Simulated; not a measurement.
## Vacancy on the I site of RaI₂ (fluorite structure)

Computed with an electronic-structure code (plane waves, PAW, 600 eV cutoff): PBE, scalar-relativistic, no spin polarisation, 3×3×3 k-mesh, Gaussian smearing of 0.05 eV. The datasets are the program's generated set soft_2.

The cell came from substitution into a structure type; whether the compound takes it is for experiment to say.

One I atom is removed from a 2×2×1 supercell (12 sites) at the volume of the relaxed crystal; the cell stays neutral and its atoms are relaxed. The perfect supercell:

```yaml
crystal:
  lattice:
    - [0.00000, 8.51769, 8.51769]
    - [8.51769, 0.00000, 8.51769]
    - [4.25884, 4.25884, 0.00000]
  atoms:
    - { symbol: Ra, position: [0.00000, 0.00000, 0.00000] }
    - { symbol: I, position: [0.12500, 0.12500, 0.25000] }
    - { symbol: I, position: [0.37500, 0.37500, 0.75000] }
    - { symbol: Ra, position: [0.00000, 0.50000, 0.00000] }
    - { symbol: I, position: [0.12500, 0.62500, 0.25000] }
    - { symbol: I, position: [0.37500, 0.87500, 0.75000] }
    - { symbol: Ra, position: [0.50000, 0.00000, 0.00000] }
    - { symbol: I, position: [0.62500, 0.12500, 0.25000] }
    - { symbol: I, position: [0.87500, 0.37500, 0.75000] }
    - { symbol: Ra, position: [0.50000, 0.50000, 0.00000] }
    - { symbol: I, position: [0.62500, 0.62500, 0.25000] }
    - { symbol: I, position: [0.87500, 0.87500, 0.75000] }
```

Question: What does it cost to form the vacancy, with the atom put into elemental I in its standard state?

Answer: 3.43 eV. So small a cell and so coarse a mesh can leave errors of tenths of an eV, and no charge states or corrections are included. The vacancy's nearest images are 6.0 Å away.

The relaxed cell with the vacancy (pressure -0.2 GPa against 0.0 GPa without it; gap zero (metallic) against 3.62 eV):

```
CELL_PARAMETERS angstrom
0.00000 8.51769 8.51769
8.51769 0.00000 8.51769
4.25884 4.25884 0.00000
ATOMIC_POSITIONS crystal
Ra 0.99830 0.99830 0.00339
I 0.12396 0.12396 0.25209
I 0.37903 0.37903 0.74195
Ra 0.00178 0.50001 0.99821
I 0.12516 0.62529 0.24955
I 0.38299 0.86688 0.75013
Ra 0.50001 0.00178 0.99821
I 0.62529 0.12516 0.24955
I 0.86688 0.38299 0.75013
Ra 0.50202 0.50202 0.99595
I 0.86957 0.86957 0.76085
```

The vacancy cell holds 199 electrons, an odd number, and the run has no spin polarisation, so a defect level in the gap is forced to be half filled. That is an artefact: a real vacancy here would be charged or spin-polarised, and the energies here would change.

A hop into the vacancy was tried too, but its band gave no sound barrier (unconverged, held by symmetry or too near the vacancy's images), so it is left out.

Scalar-relativistic only: spin–orbit splittings of the heavy atoms' levels are missing. The cell is a metal with an odd number of electrons, and spin polarisation wasn't tried. The k-mesh is coarse, so small energy differences aren't converged.

Cost: 3 timed runs behind this (inputs of 11 to 12 atoms) took 22 s to 32 min of wall time each, on 8 threads of Arm Neoverse N1. For example: PBE single point (12 atoms), 22 s; PBE relaxation (11 atoms), 2.4 min. Launch command: `dft run input.yaml --threads 8 --pin off --max-ram 12288MiB --backend cpu --events-out ev --progress --plain --runs-dir out`. The times give a sense of scale, and aren't a controlled comparison. The hosts were shared, so the times are rough. The program was a development build.
